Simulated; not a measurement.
Consider the following.

K₂Sn₂O₃:
```xyz
14
Lattice="-4.1801 4.1801 4.1801 4.1801 -4.1801 4.1801 4.1801 4.1801 -4.1801" Properties=species:S:1:pos:R:3 pbc="T T T"
K      2.0134    -2.0134     2.1668
K      2.1668     2.0134    -2.0134
K      2.0134     2.0134     2.0134
K     -2.0134     2.1668     2.0134
Sn     0.0426     0.0426     0.0426
Sn    -0.0426     4.1375     0.0426
Sn     0.0426    -0.0426     4.1375
Sn     4.1375     0.0426    -0.0426
O     -2.0901     4.0405     4.1801
O      2.0901     0.1396     4.1801
O      4.1801    -2.0901     4.0405
O      4.1801     2.0901     0.1396
O      4.0405     4.1801    -2.0901
O      0.1396     4.1801     2.0901
```

This is the r²SCAN-relaxed structure.

Q: All from r²SCAN (plane waves, PAW), unless another level is named. Give the formation energy from the elements (no fitted shifts).

A: -1.57 eV/atom.

Q: Predict the HSE06 gap on the r²SCAN cell.

A: 1.86 eV.

Q: What about the smallest direct gap on the standard path?

A: 1.54 eV.

Q: Next, the band gap?

A: 1.50 eV (indirect).

Space group I2_13. The first step of the workflow began from a Materials Project structure, measured or hypothetical; the Crystallography Open Database copy checked does not list it. COD files the formula under space group No. 166. Its standing as an ambient phase is unchecked. Symmetry was held in the r²SCAN relaxation; whether a distortion lowers the energy is not shown. The references are the lowest solids computed at this level, not always the standard phases (solids in place of the gases). Spin–orbit coupling is left out wherever it is not named.

Potentials: the earlier of the program's two PAW sets.
